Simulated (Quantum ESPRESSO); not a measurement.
```
CELL_PARAMETERS angstrom
      3.68893     0.00000     0.00000
      0.00000     3.68893     0.00000
      0.00000     0.00000     6.22358
ATOMIC_POSITIONS crystal
  Tl 0.00000 0.50000 0.75060
  Tl 0.50000 0.00000 0.24940
  F  0.50000 0.00000 0.86423
  F  0.00000 0.50000 0.13577
```
The cell was made here from a computed Materials Project entry: Tl1 and its equivalents moved by 0.04 Å along (0.00, 0.00, 1.00), space group kept. The parent is TlF in P4/nmm; whether this form has been observed was not checked. Stability against distortions was not tested.

A lattice sum over point charges, one formal value an element (Tl +1, F -1), with no Sternheimer factor, costs far less than a self-consistent run. Taken along the main axis of each site's self-consistent tensor, it gives:

| site | V along that axis, point charges (a.u.) |
|---|---|
| Tl (atoms 1, 2) | -0.003 |
| F (atoms 3, 4) | 0.014 |

### Question
How do the values of PBE PAW (JTH datasets; density from pw.x of a modified build of Quantum ESPRESSO, gradients reconstructed from it by a script) compare?

### Answer
| site | Vzz, PAW (a.u.) | PAW over point charges |
|---|---|---|
| Tl | -1.471 | – |
| F | 0.094 | 6.6 |
  Cores are frozen. Against all-electron runs on small test molecules, this scheme's |Vzz| missed by −6 to +4 % (−29 % in KF) on F. Tl had no test against all-electron runs. Spin–orbit coupling is left out, a limit on Tl.
